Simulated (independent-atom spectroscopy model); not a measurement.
**X-ray reflectivity of SnO₂ / GaN**

Calculated: specular X-ray reflectivity by Parratt recursion with Névot-Croce roughness and Henke factors; no beam divergence or background; θ is the grazing angle of incidence, not 2θ. Photon energy 8047.8 eV; layers from the top.

| layer | density (g/cm³) | thickness (nm) | roughness of its top (nm) |
| --- | --- | --- | --- |
| SnO₂ | 6.88 | 6.74 | 0.52 |
| GaN | 6.15 | substrate | 0.84 |

| θ (°) | log₁₀ R |
| --- | --- |
| 0.1 | -0.02 |
| 0.15 | -0.03 |
| 0.2 | -0.05 |
| 0.25 | -0.07 |
| 0.3 | -0.11 |
| 0.35 | -0.50 |
| 0.4 | -0.90 |
| 0.45 | -1.18 |
| 0.5 | -1.44 |
| 0.55 | -1.69 |
| 0.6 | -1.94 |
| 0.65 | -2.18 |
| 0.7 | -2.40 |
| 0.75 | -2.59 |
| 0.8 | -2.74 |
| 0.85 | -2.85 |
| 0.9 | -2.94 |
| 0.95 | -3.02 |
| 1 | -3.11 |
| 1.05 | -3.21 |
| 1.1 | -3.32 |
| 1.15 | -3.44 |
| 1.2 | -3.57 |
| 1.25 | -3.70 |
| 1.3 | -3.83 |
| 1.35 | -3.95 |
| 1.4 | -4.05 |
| 1.45 | -4.14 |
| 1.5 | -4.22 |
| 1.55 | -4.29 |
| 1.6 | -4.37 |
| 1.65 | -4.45 |
| 1.7 | -4.54 |
| 1.75 | -4.63 |
| 1.8 | -4.73 |
| 1.85 | -4.83 |
| 1.9 | -4.94 |
| 1.95 | -5.04 |
| 2 | -5.14 |
| 2.05 | -5.23 |

The reflectivity stays below one half from 0.35° on. Away from its ends the grid shows no minima deeper than 0.02 in log₁₀ R, and log₁₀ R is -5.2 at 2.05°.
